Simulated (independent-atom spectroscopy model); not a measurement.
# X-ray reflectivity of Rh / InSb / Bi₂Se₃ / InP

Model calculation of the specular X-ray reflectivity by Parratt recursion with Névot-Croce roughness and Henke factors; no beam divergence or background; θ is the grazing angle of incidence, not 2θ. Photon energy 8047.8 eV; layers from the top.

| layer | density (g/cm³) | thickness (nm) | roughness of its top (nm) |
| --- | --- | --- | --- |
| Rh | 10.6 | 2.78 | 0.88 |
| InSb | 5.64 | 2.11 | 0.48 |
| Bi₂Se₃ | 6.04 | 8.51 | 0.1 |
| InP | 4.81 | substrate | 0.75 |

```tsv
θ (°)	log₁₀ R
0.1	-0.02
0.15	-0.03
0.2	-0.05
0.25	-0.08
0.3	-0.17
0.35	-0.45
0.4	-0.76
0.45	-0.99
0.5	-1.12
0.55	-1.25
0.6	-1.40
0.65	-1.57
0.7	-1.74
0.75	-1.89
0.8	-2.01
0.85	-2.14
0.9	-2.29
0.95	-2.46
1	-2.65
1.05	-2.84
1.1	-3.02
1.15	-3.18
1.2	-3.35
1.25	-3.55
1.3	-3.79
1.35	-4.06
1.4	-4.36
1.45	-4.65
1.5	-4.89
1.55	-5.08
1.6	-5.17
1.65	-5.18
1.7	-5.16
1.75	-5.15
1.8	-5.16
1.85	-5.18
1.9	-5.20
1.95	-5.22
2	-5.23
2.05	-5.26
2.1	-5.30
2.15	-5.37
2.2	-5.45
2.25	-5.53
2.3	-5.62
2.35	-5.69
2.4	-5.77
2.45	-5.85
2.5	-5.93
2.55	-6.03
2.6	-6.13
2.65	-6.23
2.7	-6.32
2.75	-6.42
2.8	-6.51
2.85	-6.60
2.9	-6.70
2.95	-6.80
3	-6.90
3.05	-7.01
```

The reflectivity stays below one half from 0.35° on. Away from its ends the grid shows 1 minimum deeper than 0.02 in log₁₀ R, and log₁₀ R is -7.0 at 3.05°.
